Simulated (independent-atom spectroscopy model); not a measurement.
Calculated: refractive index n = 1 − δ + i β from Henke atomic scattering factors, independent atoms; the tables cover 30 eV to 30 keV.

The intended calculation: Sm₆CdSi₂S₁₄, density 4.952 g/cm³, photon energy 9251.7 eV.

Q: This was typed. What does the program do?

```yaml
formula: Sm14Cd2SiS6
density: 4.952   # g/cm3
photon_energy: 9251.7   # eV
```

A: It runs and returns δ = 9.847e-06, β = 1.506e-06. The atom counts were typed in reverse order, Sm₁₄Cd₂SiS₆ for Sm₆CdSi₂S₁₄. The sound input gives δ = 1.049e-05 and β = 1.174e-06.
